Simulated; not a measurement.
CaSe:
```xyz
4
Lattice="4.8688 0.0000 0.0000 -2.4344 4.2165 0.0000 0.0000 0.0000 33.0000" Properties=species:S:1:pos:R:3 pbc="T T F"
Ca     0.0000     2.8110    15.1649
Se     2.4344     1.4055    14.9261
Se     0.0000     2.8110    18.0739
Ca     2.4344     1.4055    17.8351
```
The layer is periodic in x and y and isolated along z.

Relaxed with r²SCAN+D4. Special points in fractions of this cell's reciprocal vectors: Γ (0.000, 0.000, 0.000); M (0.500, 0.000, 0.000); K (0.333, 0.333, 0.000).

Problem. List the band energies nearest the valence-band maximum at these points for DFT-r²SCAN+D4 with spin–orbit coupling with PAW potentials.

Solution. In eV from the valence-band maximum; about four levels below and three above (degenerate sets whole), none deeper than 8.9 eV; points with the same levels are listed once.

```tsv
k	below	above
Γ	-0.40 -0.40 -0.07 -0.07	3.94 3.94 5.12 5.12
M	-0.23 -0.23 -0.05 -0.05	4.34 4.34 4.80 4.80
K	-0.17 -0.17 -0.10 -0.10	3.92 3.92 4.42 4.42
```

Space group P-3m1. The layer was typed in or built on a layer type; whether it exists free-standing was not checked. The cell was relaxed with r²SCAN+D4 under the symmetry of its start; whether a distortion lowers the energy is not shown.

Potentials: the later of the program's two PAW sets.
